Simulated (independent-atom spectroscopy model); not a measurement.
X-ray reflectivity of Fe / Pt / Si

Calculated: specular X-ray reflectivity by Parratt recursion with Névot-Croce roughness and Henke factors; no beam divergence or background; θ is the grazing angle of incidence, not 2θ. Photon energy 8047.8 eV; layers from the top.

```
layer  density (g/cm³)  thickness (nm)  roughness of its top (nm)
   Fe             7.19            26.1                       0.78
   Pt            19.79            7.39                       0.91
   Si             2.33       substrate                       0.93
```

```csv
θ (°),log₁₀ R
0.08,-0.03
0.11,-0.04
0.14,-0.05
0.17,-0.06
0.2,-0.07
0.23,-0.09
0.26,-0.12
0.29,-0.15
0.32,-0.20
0.35,-0.30
0.38,-0.64
0.41,-0.75
0.44,-0.82
0.47,-2.95
0.5,-0.87
0.53,-0.82
0.56,-1.38
0.59,-1.32
0.62,-1.04
0.65,-1.28
0.68,-2.10
0.71,-1.96
0.74,-1.82
0.77,-2.26
0.8,-3.04
0.83,-2.78
0.86,-3.32
0.89,-3.29
0.92,-2.47
0.95,-2.38
0.98,-2.74
1.01,-3.32
1.04,-2.77
1.07,-2.59
1.1,-2.82
1.13,-3.55
1.16,-3.71
1.19,-3.26
1.22,-3.35
1.25,-3.94
1.28,-4.76
1.31,-4.19
1.34,-4.38
1.37,-4.93
1.4,-4.19
1.43,-3.96
1.46,-4.19
1.49,-5.15
1.52,-4.63
1.55,-4.16
1.58,-4.19
1.61,-4.63
1.64,-5.71
1.67,-4.91
1.7,-4.66
1.73,-4.86
1.76,-5.60
1.79,-6.36
1.82,-5.57
1.85,-5.60
```

The reflectivity stays below one half from 0.35° on. Away from its ends the grid shows 12 minima deeper than 0.02 in log₁₀ R, and log₁₀ R is -5.6 at 1.85°.
